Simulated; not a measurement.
## C: one input, then a changed one

The geometry is COD entry 1200017, unchecked; take it as a test cell. It differs from other determinations.

First run: DFT, PBE, all-electron PAW with datasets made for the crystal, scalar-relativistic.

Command: `dft run input.yaml --threads 1 --pin off --max-ram 4096MiB --backend cpu --events-out ev --progress --plain --runs-dir out` The run took 94 s on 1 thread of Arm Neoverse V2 (shared host), peak memory 0.94 GiB.

```yaml
crystal:
  lattice:
    - [2.4699988104, 0.0, 0.0]
    - [-1.2349994052, 2.1390817171, 0.0]
    - [0.0, 0.0, 6.79]
  atoms:
    - { symbol: C, position: [0.0, 0.0, 0.0] }
    - { symbol: C, position: [0.0, 0.0, 0.5] }
    - { symbol: C, position: [0.3333333333, 0.6666666667, 0.005] }
    - { symbol: C, position: [0.6666666667, 0.3333333333, 0.505] }
kpoints:
  mp_grid: { grid: [19, 19, 6] }
  band_path:
    path:
      - [0.0, 0.0, 0.0]
      - [0.5, 0.0, 0.0]
      - [0.3333333333, 0.3333333333, 0.0]
      - [0.0, 0.0, 0.0]
      - [0.0, 0.0, 0.5]
      - [0.5, 0.0, 0.5]
      - [0.3333333333, 0.3333333333, 0.5]
      - [0.0, 0.0, 0.5]
      - [0.5, 0.0, 0.5]
    npoints: 8
scf:
  occupations: { method: fermi_dirac, width: 0.08 }
hamiltonian:
  xc: pbe
  pseudopotentials: { kind: all_electron, datasets: crystal }
output:
  forces: true
  stress: true
  eigenvalues: true
  efg: { contact_densities: true }
```

Result: converged; pressure -0.48 GPa; largest force 0.571 eV/Å; gap on the k mesh 0.43 eV (the mesh can miss the band edges); 9 SCF iterations.

The input is then changed:

```diff
@@ -10,5 +10,5 @@
     - { symbol: C, position: [0.6666666667, 0.3333333333, 0.505] }
 kpoints:
-  mp_grid: { grid: [19, 19, 6] }
+  mp_grid: { grid: [15, 15, 5] }
   band_path:
     path:
@@ -25,4 +25,5 @@
 scf:
   occupations: { method: fermi_dirac, width: 0.08 }
+  mixing: { algorithm: anderson, beta: 0.3, ndim: 4 }
 hamiltonian:
   xc: pbe
```

Question: Predict the outcome of the changed run.

Answer: It converged; energy at zero smearing +0.6 meV/atom from the first run; pressure -0.48 GPa; largest force 0.570 eV/Å; no gap on the k mesh; 9 SCF iterations.
